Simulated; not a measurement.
GePt (CsCl type), relaxed with PBEsol (plane waves, PAW): a = 3.1425 Å, b = 3.1425 Å, c = 3.1425 Å, α = 90.00°, β = 90.00°, γ = 90.00°.

| Quantity | Value |
|---|---|
| ΔH_f (eV/atom) | -0.16 |
| B₀ by P(V) fit (GPa) | 171 |
| K_Hill (GPa) | 166 |
| G_Hill (GPa) | 14.5 |
| Θ_D (K) | 137 |

Question: The same phase is relaxed and computed with r²SCAN in the same code. What are the cell and these values now?

Answer: a = b = c = 3.159 Å, α = β = γ = 90.00°.

* **ΔH_f (eV/atom)**: -0.02
* **B₀ by P(V) fit (GPa)**: 162
* **K_Hill (GPa)**: 157
* **G_Hill (GPa)**: 5.7
* **Θ_D (K)**: 86.0

Constructed cells (a structure type filled with these elements, in neither database checked): GePt, CsCl type. All cells were relaxed under the symmetry of their starts (and spin orders); stability against distortions was not tested throughout. Named crystals with no word on spin ran without spin polarisation. Spin–orbit coupling is left out wherever it is not named.

Potentials: the earlier of the program's two PAW sets. The files were generated under PBE; for other functionals the program regenerates the frozen cores, and for LDA and PBEsol the local potential too.

The program is a plane-wave DFT code.

Formation energies count from the lowest solids of the elements computed at the same level, not from gases.
